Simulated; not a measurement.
SrSnO$_{3}$:
```yaml
crystal:
  lattice:
    - [4.05454, 0.00000, 0.00000]
    - [0.00000, 4.05454, 0.00000]
    - [0.00000, 0.00000, 4.05454]
  atoms:
    - { symbol: Sn, position: [0.50000, 0.50000, 0.50000] }
    - { symbol: Sr, position: [0.00000, 0.00000, 0.00000] }
    - { symbol: O, position: [0.50000, 0.50000, 0.00000] }
    - { symbol: O, position: [0.50000, 0.00000, 0.50000] }
    - { symbol: O, position: [0.00000, 0.50000, 0.50000] }
```

Relaxed with HSE06 in a plane-wave PAW code. Indices refer to the conventional cell of Pm-3m, a = b = c = 4.0545 Å, α = β = γ = 90.00°.

Problem. Simulate the powder diffraction pattern (Cu Kα, λ = 1.54184 Å; lines above 1 %) up to 2θ = 90°.

Solution. Simulated powder pattern, Cu Kα, λ = 1.54184 Å (kinematic, ideal powder, no thermal factors, no anomalous dispersion; the 30 strongest lines at most, above 1 %, up to 2θ = 90°):

```tsv
2θ (°)	d (Å)	I/Imax (%)	hkl
21.92	4.055	8.1	(100)
31.20	2.867	100	(110)
44.70	2.027	33	(200)
50.32	1.813	2.9	(210)
55.52	1.655	39	(211)
65.07	1.433	19	(220)
69.56	1.352	1.2	(221)+(300)
73.92	1.282	17	(310)
82.39	1.170	6.5	(222)
```

The cell is a constructed one: a structure type filled with these elements; the Crystallography Open Database files this formula in space group No. 221, but the cells were not matched. Whether it is the stable phase at ambient conditions was not checked. Symmetry was held in the HSE06 relaxation; whether a distortion lowers the energy is not shown. Scalar-relativistic: spin–orbit coupling is off unless named, which matters more the heavier the elements.

Potentials: the later of the program's two PAW sets.
